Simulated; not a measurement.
# rocksalt-structured CmSb

Method: PBEsol, scalar-relativistic; collinear spin; PAW, 420 eV, Γ-centred 8×8×8 mesh, 0.05 eV Gaussian smearing; PAW files: the program's generated set soft_2.

```
CELL_PARAMETERS angstrom
0.00000 3.09968 3.09968
3.09968 0.00000 3.09968
3.09968 3.09968 0.00000
ATOMIC_POSITIONS crystal
Cm 0.50000 0.50000 0.50000
Sb 0.00000 0.00000 0.00000
```

The cell was built from a prototype; rock salt is the usual structure of such lanthanide and actinide compounds.

Magnetic state: ferromagnetic, site spin moments Cm 6.75; Sb -0.07 μB.

Path: Γ–X–U | K–Γ–L–W–X, with Γ = (0.000, 0.000, 0.000), X = (0.500, 0.000, 0.500), U = (0.625, 0.250, 0.625), K = (0.375, 0.375, 0.750), L = (0.500, 0.500, 0.500), W = (0.500, 0.250, 0.750) in reciprocal vectors of the calculation's cell.

Levels between -3 and 5 eV from the Fermi level at the path's named points:
| point | spin | below E_F (eV) | above E_F (eV) |
| --- | --- | --- | --- |
| Γ | up | -2.88 -2.88 -2.88 | 0.84 0.84 0.84 1.33 1.33 1.33 1.74 1.74 3.25 |
| Γ | down | -0.54 -0.54 -0.54 | 0.58 0.95 0.95 0.95 1.68 1.68 1.68 2.52 2.52 2.52 2.67 2.67 3.68 |
| X | up | -2.98 -2.96 -2.96 -2.90 -2.45 -0.90 -0.07 -0.07 | 2.04 2.85 4.13 4.13 |
| X | down | -2.11 -0.86 -0.86 -0.24 | 0.72 0.75 0.80 0.80 0.91 1.65 1.65 2.79 3.93 |
| U and K | up | -3.00 -2.99 -2.95 -2.93 -2.91 -2.53 -2.36 -1.16 | 0.80 3.51 3.61 4.12 4.82 |
| U and K | down | -2.63 -2.02 -1.30 | 0.41 0.71 0.72 0.81 0.81 0.91 1.14 1.93 4.51 4.78 |
| L | up | -2.99 -2.93 -2.93 -2.87 -2.86 -2.13 -2.13 | 3.17 3.18 3.18 3.77 |
| L | down | -1.79 -1.79 | 0.53 0.68 0.68 0.85 0.85 0.93 0.97 4.22 4.36 4.36 4.45 |
| W | up | -2.97 -2.97 -2.90 -2.90 -2.19 -2.16 -2.16 | 2.50 2.54 2.54 4.14 4.85 |
| W | down | -2.48 -1.87 -1.87 | 0.60 0.60 0.77 0.77 0.85 0.91 1.03 3.41 3.50 3.50 |

Question: By these bands, is it a metal or an insulator, and if it has a gap, where are the band edges on this path?

Answer: A metal: bands cross the Fermi level.

Formal charges Cm³⁺, Sb³⁻ leave Cm³⁺ with an open 5f⁷ shell. The run still finds no gap: within 0.1 eV of the Fermi level the projected states are 56 % Cm 6d, 28 % Sb 5p, 14 % Cm 5f.

It took of the order of 25 core-seconds on a shared host.

Without a U the 5f levels of Cm lie too near the Fermi level, so their share of the states there, and what hangs on it, is overstated. No spin–orbit coupling, a notable omission for heavy elements. Site moments are of spin, integrated over atomic spheres. Only parallel moments were tried, so the real magnetic order may be another.
